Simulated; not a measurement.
V$_{4}$GaS$_{8}$ (space group F-43m)

```yaml
crystal:
  lattice:
    - [0.00000, 4.75432, 4.75432]
    - [4.75432, 0.00000, 4.75432]
    - [4.75432, 4.75432, 0.00000]
  atoms:
    - { symbol: Ga, position: [0.50000, 0.50000, 0.50000] }
    - { symbol: V, position: [0.68837, 0.10388, 0.10388] }
    - { symbol: V, position: [0.10388, 0.10388, 0.10388] }
    - { symbol: V, position: [0.10388, 0.10388, 0.68837] }
    - { symbol: S, position: [0.36243, 0.91272, 0.36243] }
    - { symbol: S, position: [0.91272, 0.36243, 0.36243] }
    - { symbol: S, position: [0.36243, 0.36243, 0.36243] }
    - { symbol: S, position: [0.36243, 0.36243, 0.91272] }
    - { symbol: V, position: [0.10388, 0.68837, 0.10388] }
    - { symbol: S, position: [0.39157, 0.86948, 0.86948] }
    - { symbol: S, position: [0.86948, 0.86948, 0.86948] }
    - { symbol: S, position: [0.86948, 0.86948, 0.39157] }
    - { symbol: S, position: [0.86948, 0.39157, 0.86948] }
```

Equation-of-state scan: isotropic scaling of the cell above, V₀ being its volume. The atoms relax within the cell's symmetry.

All values below come from PBEsol (plane waves to 420 eV, PAW, scalar-relativistic). k mesh 7×7×7 (Γ-centred), Fermi-Dirac smearing 0.05 eV. E stands for the smeared free energy. Stress and pressure are positive under compression. The relaxation of V4GaS8 began in R3m and ended in this group. V4GaS8 is run without spin polarisation. V4GaS8 was relaxed with its symmetry unable to fall. The zero of ΔE is the relaxed starting cell. The last digit holds for this mesh only.

| V (Å³/atom) | ΔE (meV/atom) |
|---|---|
| 14.880 | withheld |
| 15.293 | 30.3 |
| 15.706 | 12.8 |
| 16.120 | 3.0 |
| 16.533 | 0.0 |
| 16.946 | 2.8 |
| 17.360 | 10.5 |
| 17.773 | 22.5 |
| 18.186 | 38.2 |

### Question
Fit a third-order Birch-Murnaghan form (E₀, V₀, B₀, B₀′ free) to the given rows and predict ΔE at V = 14.880.

### Answer
Least squares on the 8 given rows: ΔE = E₀ + (9V₀B₀/16)·y²·[2 + (B₀′ − 4)y], y = (V₀/V)^(2/3) − 1, with V₀ = 16.532 Å³/atom, B₀ = 89.46 GPa (160.2 GPa = 1 eV/Å³; the term in eV is multiplied by 1000), B₀′ = 4.99, E₀ = 0.01 meV/atom; root-mean-square residual 0.02 meV/atom. At 14.880 the fit gives 56.9 meV/atom; the calculation gives 56.9 meV/atom, the same to the digits shown. For the pressure the fit gives 12.3 GPa against the computed 12.2 GPa.

(A scan under strain: stresses follow from slopes of the energy per volume, elastic moduli from its curvatures.)
